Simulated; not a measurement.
The start is a database structure of TaRu (Materials Project). The cell and all atomic positions are relaxed at zero pressure with PBEsol (plane waves to 420 eV, PAW, scalar-relativistic). First-step values are on the input's coarse k-mesh.

Input (later rounds restart from its end on a renewed k-mesh):
Input:
```yaml
crystal:
  lattice:
    - [3.04096, 0, 0]
    - [0, 3.04096, 0]
    - [0, 0, 3.40983]
  atoms:
    - { symbol: Ta, position: [0.5, 0.5, 0.5] }
    - { symbol: Ru, position: [0, 0, 0] }
basis: { ecutwfc: 420, ecutrho_ratio: 4, xc_grid: 2, fft_grid_basis: typed }
kpoints: { mp_grid: { grid: [11, 11, 10] } }
hamiltonian:
  xc: pbesol
  dispersion: none
  pseudopotentials: { kind: paw }
scf: { occupations: { method: fermi_dirac, width: 0.05 } }
relax: { f_tol: 0.01, max_steps: 100, cell: { stress_tol: 0.02 } }
output: { forces: true, stress: true }
```

- Initial pressure = -4.5 GPa (negative: the cell is under tension)
- Energy released = under 0.01 eV/atom
- Volume change = -1.8 %, from 15.77 to 15.49 Å³/atom
- Shortest distances (start → end) = The closest pairs of elements (up to four, under 3.6 Å), start → end: Ru–Ta 2.74 → 2.73 Å; Ta–Ta 3.04 → 3.02 Å; Ru–Ru 3.04 → 3.02 Å
- Optimiser moves = 5

It ends as:

```cif
data_RuTa
_chemical_formula_sum 'Ta1 Ru1'
_space_group_name_H-M_alt 'P4/mmm'
_space_group_IT_number 123
_space_group_name_Hall '-P 4 2'
_cell_length_a 3.02455
_cell_length_b 3.02455
_cell_length_c 3.38631
_cell_angle_alpha 90.000
_cell_angle_beta 90.000
_cell_angle_gamma 90.000
loop_
_atom_site_label
_atom_site_type_symbol
_atom_site_symmetry_multiplicity
_atom_site_Wyckoff_symbol
_atom_site_fract_x
_atom_site_fract_y
_atom_site_fract_z
_atom_site_occupancy
Ta1 Ta 1 d 0.50000 0.50000 0.50000 1
Ru1 Ru 1 a 0.00000 0.00000 0.00000 1
```

Final values are on a 15×15×14 k-mesh of the relaxed cell. No spin polarisation in the result.

The run could not lose the symmetry of its start; a randomly shaken copy of 2 atoms returns to this structure.

All atoms sit on sites fixed by symmetry, so only the cell could relax.
